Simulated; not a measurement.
SbTeI in space group C2/m (No. 12; Sb on 4i, Te on 4i, I on 4i), DFT-PBE with PAW potentials, all energies at zero smearing, with the estimated change up to a 700 eV cutoff added, with one set of potentials and settings (totals compare only within such a set). Cell of 6 atoms (2 Sb, 2 Te, 2 I): -41956.136 eV.

```
element              reference phase  E (eV/atom)
-------  ---------------------------  -----------
Sb         R-3m, 2 atoms in the cell   -6484.4916
Te       P3_221, 3 atoms in the cell   -6979.9590
I          Cmce, 4 atoms in the cell   -7512.9095
```

Formation energy per atom, worked out: (-41956.136 − 2×(-6484.4916) − 2×(-6979.9590) − 2×(-7512.9095))/6 = -0.236 eV/atom (-23 kJ per mol of atoms), at 0 K, without zero-point energy or fitted corrections.

The first step of the workflow began from a Materials Project structure, measured or hypothetical; the Crystallography Open Database files this formula in space group No. 12, but the cells were not matched. Whether it is the stable phase at ambient conditions was not checked. The cell was relaxed with PBE under the symmetry of its start; whether a distortion lowers the energy is not shown. A crystal of weakly bound chains computed without a dispersion correction: the cell and the soft elastic constants depend strongly on that. The references are the lowest solids computed at this level, not always the standard phases. Spin–orbit coupling is left out wherever it is not named.

Potentials: the later of the program's two PAW sets.
